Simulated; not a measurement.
One crystal and one scan (scan of one atom of the cell) at two levels, PBE (plane waves to 420 eV, PAW, scalar-relativistic) and r2SCAN (plane waves to 500 eV, PAW, scalar-relativistic), each from its own relaxed cell and on its own mesh. The cell shown is that of PBE.

FeCo (CsCl type)

```xyz
2
Lattice="2.8450 0.0000 0.0000 0.0000 2.8450 0.0000 0.0000 0.0000 2.8450" Properties=species:S:1:pos:R:3 pbc="T T T"
Fe     0.0000     0.0000     0.0000
Co     1.4225     1.4225     1.4225
```

Scan: atom 2 (Co, nearest neighbour Fe at 2.464 Å; its periodic images, 2.8 Å or more away, move with it) is displaced towards the nearest neighbour, direction (-0.577, -0.577, -0.577) in Cartesian axes, by s. The other atoms stay.

Energies are smeared free energies. FeCo was relaxed with its symmetry unable to fall. Relaxed FeCo ends ferromagnetic. The PAW data are the program's earlier set. Other magnetic orders were not checked, so this need not be the ground state. (PBE) Relaxed FeCo ends ferromagnetic. (r2SCAN) On this mesh the relaxed cell isn't quite at rest: it carries a pressure of 0.1 GPa (compression positive) at the zero of the scan. (r2SCAN) Relaxed FeCo ends ferromagnetic. With partly filled bands, energies and forces of such displacements shift with the k mesh and the smearing. Both scans cover s from -0.490 to 0.490 Å.

ΔE (meV/cell), each from the undisplaced structure of its own level:

```
s (Å)    PBE    r2SCAN
------  ----  --------
-0.490  1035  withheld
-0.392   593       707
-0.294   304       376
-0.196   127       162
-0.098    30        40
0.000      0         0
0.098     30        40
0.196    127       162
0.294    304       376
0.392    593       707
0.490   1035  withheld
```

Task: Estimate the r2SCAN value at 0.490 from the PBE value there and the ratio of the two levels in the two nearest given rows on that side of the minimum.

Result: At 0.392 and 0.294 the ratio r2SCAN/PBE averages 1.215, which gives 1.215 × 1035 = 1258 meV/cell. The calculation gives 1195 meV/cell, +15.5 % against PBE.

(For displaced atoms, the force is minus the slope of the energy, and its curvature is a force constant, which sets phonon frequencies.)
